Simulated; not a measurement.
**NaP6 and its competing phases**

All numbers below come from DFT PBE+D3(BJ), scalar-relativistic, plane waves, PAW. Settings: cutoff 420 eV, Γ-centred meshes spaced at most about 0.3 Å⁻¹, and about 0.25 Å⁻¹ or finer for metals (2π included), Gaussian smearing. No spin polarisation.

The zero of energy is the elements' standard structures at the same level; no fitted shifts are applied. The references include black phosphorus.

These are static total energies at zero pressure. In NaP6 P6/mmm an odd number of electrons in the primitive cell allows no gap without spin; a larger cell or a magnetic state could open one.

The competitors are the elements and 6 reference phases of this chemical system (from databases or known types: Na3P, Na3P11, NaP, NaP15, NaP5, NaP7), relaxed at the same level; other known phases may be missing.


Space group P6/mmm (No. 191). a = 6.866 Å, b = 6.866 Å, c = 3.661 Å, α = 90.00°, β = 90.00°, γ = 120.00°
| atom | site | symmetry | x | y | z |
| --- | --- | --- | --- | --- | --- |
| Na | 1b | 6/mmm | 0.0000 | 0.0000 | 0.5000 |
| P | 6j | m2m | 0.6608 | 0.0000 | 0.0000 |

Q: Where does it stand against these competitors?

A: Not stable. Its formation energy is 0.443 eV/atom. The lowest competing mixture at this composition is this:

```
 phase    space group             source  share of atoms  ΔE_f (eV/atom)
     P              -            element          0.3333         -0.0491
Na3P11  Pbcn (No. 60)  Materials Project          0.6667          -0.244
```

The lowest database cell of P (-0.0491) lies slightly below the reference, hence the non-zero entry.

The mixture lies at -0.179 eV/atom, and the candidate lies 0.62 eV/atom above it. The candidate matches no cell in the subsets of the Crystallography Open Database and the Materials Project at hand. The margin is far too high for a likely synthesis. It holds P–P nets (shortest 2.21 Å).
